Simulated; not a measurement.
Values for one crystal, relaxed and computed with DFT-PBE with PAW potentials; other levels are named.

* **Volume per atom**: 9.94 Å³
* **Electronic character**: metallic (no gap)
* **Density of states at the Fermi level**: 0.50 states/eV per atom (mean over ±0.08 eV)
* **Formation energy from the elements (no fitted shifts)**: -2326 meV/atom
* **Bulk modulus (Birch–Murnaghan fit)**: 220 GPa
* **Pressure derivative B′**: 5.5

### Question
Which compound is it?
A. Ag2O, Pn-3m (Ag on 4c, O on 2a)
B. VO2, rutile
C. VGe, rock salt
D. NbC, rock salt

### Answer
B, VO2, rutile

Space group P4_2/mnm (rutile). This is a known high-temperature phase of the composition, computed here at zero pressure and temperature. Symmetry was held in the PBE relaxation; its stability against distortions is not shown here. The final state is ferromagnetic, chosen from 5 collinear starts compared on coarse meshes (ties went to the first, and starts can fall back to one state), not a proven ground state. No Hubbard U is applied. The compound may be a true metal, but semilocal functionals without U, or a wrong spin order, can also close a gap. The references are the lowest solids computed at this level, not always the standard phases (solids in place of the gases).

Potentials: the later of the program's two PAW sets.
